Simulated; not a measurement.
Here is the system:

TiPbO3:
```cif
data_O3PbTi
_chemical_formula_sum 'Ti1 Pb1 O3'
_space_group_name_H-M_alt 'P4mm'
_space_group_IT_number 99
_space_group_name_Hall 'P 4 -2'
_cell_length_a 3.84229
_cell_length_b 3.84229
_cell_length_c 4.48474
_cell_angle_alpha 90.000
_cell_angle_beta 90.000
_cell_angle_gamma 90.000
loop_
_atom_site_label
_atom_site_type_symbol
_atom_site_symmetry_multiplicity
_atom_site_Wyckoff_symbol
_atom_site_fract_x
_atom_site_fract_y
_atom_site_fract_z
_atom_site_occupancy
Ti1 Ti 1 b 0.50000 0.50000 0.47498 1
Pb1 Pb 1 a 0.00000 0.00000 0.02349 1
O1 O 1 b 0.50000 0.50000 0.86325 1
O2 O 2 c 0.00000 0.50000 0.37214 1
```

This is the r²SCAN-relaxed structure.

Question: All from r²SCAN in a plane-wave PAW code, unless another level is named. Give the Born charges (a third of the trace).

Answer: Ti +5.32, Pb +3.53, O -3.10 to -2.64 e.

Question: Give the largest static χ(2) component.

Answer: 38 pm/V.

Question: Next, the static dielectric constant ε0 (ions relaxed, cell fixed)?

Answer: 51.8 (xx = yy), 16.8 (zz).

Its axis ratio c/a = 1.17 departs by over 6 % from that of the usual cell of this phase: another minimum, or an error of the functional. The cell was relaxed with r²SCAN under the symmetry of its start; phonons on a q-mesh show no instability. No spin polarisation was allowed. Spin–orbit coupling is left out wherever it is not named.

Potentials: the later of the program's two PAW sets.
